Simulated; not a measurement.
TiO2:
```cif
data_O8Ti4
_chemical_formula_sum 'Ti4 O8'
_space_group_name_H-M_alt 'P 1'
_space_group_IT_number 1
_cell_length_a 4.49842
_cell_length_b 5.43981
_cell_length_c 4.84116
_cell_angle_alpha 90.000
_cell_angle_beta 90.000
_cell_angle_gamma 90.000
loop_
_space_group_symop_operation_xyz
  'x, y, z'
loop_
_atom_site_label
_atom_site_type_symbol
_atom_site_fract_x
_atom_site_fract_y
_atom_site_fract_z
_atom_site_occupancy
Ti1 Ti 0.50000 0.67403 0.75000 1
Ti2 Ti 0.50000 0.32597 0.25000 1
Ti3 Ti 0.00000 0.82597 0.25000 1
Ti4 Ti 0.00000 0.17403 0.75000 1
O1 O 0.72844 0.61768 0.08143 1
O2 O 0.27156 0.38232 0.91857 1
O3 O 0.77156 0.88232 0.58143 1
O4 O 0.22844 0.11768 0.41857 1
O5 O 0.22844 0.88232 0.91857 1
O6 O 0.77156 0.11768 0.08143 1
O7 O 0.27156 0.61768 0.41857 1
O8 O 0.72844 0.38232 0.58143 1
```

Relaxed with LDA.

Problem. Decompose the optical modes at the zone centre into irreducible representations, and say which are infrared and Raman allowed.

Solution. Point group mmm: Γ_opt = 4Ag + 4Au + 5B1g + 4B1u + 4B2g + 3B2u + 5B3g + 4B3u. Infrared: B1u, B2u, B3u. Raman: Ag, B1g, B2g, B3g.

Problem. Assign frequencies (DFPT, plane-wave PAW LDA; without the LO–TO term).

Solution. B3g 156, Ag 171, B1g 184, B1u 203, B3u 212, B3g 223, B1u 257, B3u 286, B1g 292, B2u 303, Ag 307, Au 314, B1g 321, Au 351, B2g 353, B3u 373, B3g 397, B2g 416, B2u 430, B1u 434, Ag 436, B1g 447, B3g 462, B3u 488, B2g 520, Au 531, Ag 553, B1u 560, B1g 581, B3g 630, Au 641, B2u 711, B2g 826 cm⁻¹.

Subscripts of B labels follow the axes of the standard setting.

Space group Pbcn. This is a known high-pressure phase of the composition, computed here at zero pressure and temperature. The LDA relaxation kept the symmetry of its start; of distortions, only those at the zone centre were tested. The run is not spin-polarised.

Potentials: the later of the program's two PAW sets.
